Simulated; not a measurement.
Each is relaxed and computed with r²SCAN (plane waves, PAW). Which is the only metal?
(A) LaOF, R-3m (La on 6c, O on 6c, F on 6c)
(B) SiGe, Pmma (Si on 2e, Ge on 2f)
(C) LaSe2, P2_1/c (La on 4e, Se on 4e, Se on 4e)
(D) LaSi2Ni2, I4/mmm (La on 2a, Si on 4e, Ni on 4d)

D, LaSi2Ni2, I4/mmm (La on 2a, Si on 4e, Ni on 4d). LaSi2Ni2: metal; LaSe2: gap 0.54 eV (indirect); LaOF: gap 4.67 eV; SiGe: gap 0.58 eV (indirect). Typed or built starts, not in the databases checked: SiGe, Pmma (Si on 2e, Ge on 2f). Standing as an ambient phase not checked: LaSi2Ni2, I4/mmm (La on 2a, Si on 4e, Ni on 4d); LaSe2, P2_1/c (La on 4e, Se on 4e, Se on 4e); LaOF, R-3m (La on 6c, O on 6c, F on 6c). All cells were relaxed under the symmetry of their starts (and spin orders); stability against distortions was not tested throughout. Rows with no word on spin ran without spin polarisation. Scalar-relativistic: spin–orbit coupling is off unless named, which matters more the heavier the elements.

Potentials: the earlier of the program's two PAW sets. The files were generated under PBE; for other functionals the program regenerates the frozen cores, and for LDA and PBEsol the local potential too.
